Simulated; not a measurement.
AcSe (antiNiAs structure)

Level of theory: DFT, PBEsol, scalar-relativistic, no spin polarisation; plane waves to 600 eV with PAW datasets, Γ-centred 8×8×4 mesh, 0.05 eV Gaussian smearing. The datasets are the program's generated set soft_2.

```xyz
4
Lattice="4.3317 0.0000 0.0000 -2.1658 3.7513 0.0000 0.0000 0.0000 7.5174" Properties=species:S:1:pos:R:3 pbc="T T T"
Ac    0.0000    2.5009    1.8793
Ac    2.1658    1.2504    5.6380
Se    0.0000    0.0000    0.0000
Se    0.0000    0.0000    3.7587
```

This is a trial structure made by placing the elements on a prototype's sites, so it needn't be the stable form.

Cell and atoms are those of this level's equilibrium.

The cell has space group P6_3/mmc (read at 0.01 Å). In it the stress is -0.07, -0.07, 0.01, 0.00, 0.00, 0.00 GPa, so the shape isn't fully relaxed, and the largest force component 0.000 eV/Å. Each change below starts from this cell, without further relaxation. Stress is in GPa, positive in compression, in the order xx, yy, zz, yz, xz, xy; energies are counted from the cell above and are free energies with the smearing's entropy, which match forces and stress in a metal.

Question: What happens when atom 1 (Ac) is moved by 0.02 Å along z?

Answer: The energy changes by 0.8 meV per cell, and the force on it along the shift is -0.085 eV/Å (−F/u = 4.25 eV/Å²). Stress: -0.07, -0.07, 0.02, 0.00, 0.00, 0.00.
| atom | Fx (eV/Å) | Fy | Fz |
| --- | --- | --- | --- |
| Ac1 | 0.000 | 0.000 | -0.085 |
| Ac2 | 0.000 | 0.000 | -0.026 |
| Se3 | 0.000 | 0.000 | 0.055 |
| Se4 | 0.000 | 0.000 | 0.057 |

Question: A single strain component, atoms carried along, gave the stress 0.67, 2.10, 1.27, 0.00, 0.00, 0.00. Which component, and about how large?

Answer: An engineering strain of -2 % in yy; the energy changes by 15.1 meV per cell.

Spin–orbit coupling, which matters for such heavy elements, is left out.

Cost: 3 timed runs behind this (PBEsol single point; inputs of 4 atoms) took 11 to 28 s of wall time each, on 4 threads (processor not recorded). The program was a development build.
